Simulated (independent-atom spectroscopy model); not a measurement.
**X-ray reflectivity of Au / GaAs**

Simulated: specular X-ray reflectivity by Parratt recursion with Névot-Croce roughness and Henke factors; no beam divergence or background; θ is the grazing angle of incidence, not 2θ. Photon energy 8047.8 eV; layers from the top.

```
layer  density (g/cm³)  thickness (nm)  roughness of its top (nm)
   Au            18.69            2.14                       0.22
 GaAs             5.32       substrate                        0.1
```

| θ (°) | log₁₀ R |
| --- | --- |
| 0.1 | -0.02 |
| 0.15 | -0.03 |
| 0.2 | -0.04 |
| 0.25 | -0.06 |
| 0.3 | -0.11 |
| 0.35 | -0.42 |
| 0.4 | -0.59 |
| 0.45 | -0.72 |
| 0.5 | -0.84 |
| 0.55 | -0.94 |
| 0.6 | -1.04 |
| 0.65 | -1.13 |
| 0.7 | -1.22 |
| 0.75 | -1.30 |
| 0.8 | -1.39 |
| 0.85 | -1.47 |
| 0.9 | -1.55 |
| 0.95 | -1.64 |
| 1 | -1.72 |
| 1.05 | -1.80 |
| 1.1 | -1.88 |
| 1.15 | -1.97 |
| 1.2 | -2.06 |
| 1.25 | -2.14 |
| 1.3 | -2.24 |
| 1.35 | -2.33 |
| 1.4 | -2.43 |
| 1.45 | -2.53 |
| 1.5 | -2.63 |
| 1.55 | -2.74 |
| 1.6 | -2.86 |
| 1.65 | -2.98 |
| 1.7 | -3.12 |
| 1.75 | -3.26 |
| 1.8 | -3.41 |
| 1.85 | -3.59 |
| 1.9 | -3.78 |
| 1.95 | -4.00 |
| 2 | -4.26 |
| 2.05 | -4.58 |
| 2.1 | -4.93 |
| 2.15 | -5.15 |
| 2.2 | -5.01 |
| 2.25 | -4.75 |
| 2.3 | -4.54 |
| 2.35 | -4.38 |
| 2.4 | -4.25 |
| 2.45 | -4.16 |
| 2.5 | -4.09 |
| 2.55 | -4.03 |
| 2.6 | -3.99 |
| 2.65 | -3.96 |
| 2.7 | -3.94 |
| 2.75 | -3.93 |
| 2.8 | -3.92 |
| 2.85 | -3.92 |
| 2.9 | -3.93 |
| 2.95 | -3.94 |
| 3 | -3.96 |
| 3.05 | -3.98 |

The reflectivity stays below one half from 0.35° on. Away from its ends the grid shows 1 minimum deeper than 0.02 in log₁₀ R, and log₁₀ R is -4.0 at 3.05°.
